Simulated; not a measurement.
Polymorphs of MgO, each relaxed with the unnamed program at the LDA level (PAW):

A: P6_3/mmc
a = b = 3.4517 Å, c = 4.1395 Å, α = β = 90.00°, γ = 120.00°

| atom | site | symmetry | x | y | z |
|---|---|---|---|---|---|
| Mg | 2c | -6m2 | 0.3333 | 0.6667 | 0.2500 |
| O | 2d | -6m2 | 0.6667 | 0.3333 | 0.2500 |

B: wurtzite (P6_3mc)
a = b = 3.272 Å, c = 4.919 Å, α = β = 90.00°, γ = 120.00°

```csv
atom,site,symmetry,x,y,z
Mg,2b,3m.,0.3333,0.6667,0.0019
O,2b,3m.,0.3333,0.6667,0.4027
```

C: rock salt (Fm-3m)
a = 4.1606 Å, b = 4.1606 Å, c = 4.1606 Å, α = 90.00°, β = 90.00°, γ = 90.00°

```csv
atom,site,symmetry,x,y,z
Mg,4a,m-3m,0.0000,0.0000,0.0000
O,4b,m-3m,0.5000,0.5000,0.5000
```

### Question
Rank these by energy per atom at 0 K (lowest first), as LDA gives it.

### Answer
C (+0 meV/atom), A (+78 meV/atom), B (+138 meV/atom)

### Question
Give each one's gap.

### Answer
A 3.49 eV; B 3.55 eV; C 5.03 eV.

Not the usual ambient phase: A; B. All cells were relaxed under the symmetry of their starts (and spin orders); stability against distortions was not tested throughout.

Energies hold the estimated change up to a 700 eV cutoff; steps of a few meV lie near the error of the meshes.

Potentials: the earlier of the program's two PAW sets. The files were generated under PBE; for other functionals the program regenerates the frozen cores, and for LDA and PBEsol the local potential too.
